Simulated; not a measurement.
# Computed properties of MgO

MgO:
```cif
data_MgO
_chemical_formula_sum 'Mg1 O1'
_space_group_name_H-M_alt 'P 1'
_space_group_IT_number 1
_cell_length_a 2.62341
_cell_length_b 2.62341
_cell_length_c 2.62341
_cell_angle_alpha 90.000
_cell_angle_beta 90.000
_cell_angle_gamma 90.000
loop_
_space_group_symop_operation_xyz
  'x, y, z'
loop_
_atom_site_label
_atom_site_type_symbol
_atom_site_fract_x
_atom_site_fract_y
_atom_site_fract_z
_atom_site_occupancy
Mg1 Mg 0.00000 0.00000 0.00000 1
O1 O 0.50000 0.50000 0.50000 1
```

Space group Pm-3m (No. 221), CsCl type; conventional cell a = b = c = 2.623 Å, α = β = γ = 90.00°.

Method: r²SCAN (plane waves, PAW). Structure relaxed to zero pressure with the same functional. Other levels are named where they apply.

Cell and energy:

Volume per atom: 9.03 Å³
Density: 3.71 g/cm³
Formation energy from the elements (no fitted shifts): -2.14 eV/atom

Electronic structure:

- Band gap = 3.49 eV (indirect)
- Valence-band maximum = at M
- Conduction-band minimum = at Γ
- Smallest direct gap on the standard path = 4.54 eV
- Electron effective mass = 0.31 mₑ (isotropic)
- Weight of the conduction-edge state by species (Voronoi cells) = Mg 58 %, O 42 %
- Hole effective mass = 0.47, 3.5, 3.5 mₑ (principal values)
- Weight of the valence-edge state by species (Voronoi cells) = O 97 %, Mg 3 %

Mechanics:

- Bulk modulus (Birch–Murnaghan fit) = 158 GPa
- Pressure derivative B′ = 4.1
- Elastic constants (relaxed ions, GPa) = C11 = 624, C12 = -74.8, C44 = -61.7
- Mechanical stability = unstable (C has a negative eigenvalue)

This is a known high-pressure phase of the composition, computed here at zero pressure and temperature. Symmetry was held in the r²SCAN relaxation. The references are the lowest solids computed at this level, not always the standard phases (solids in place of the gases).

Potentials: the later of the program's two PAW sets.
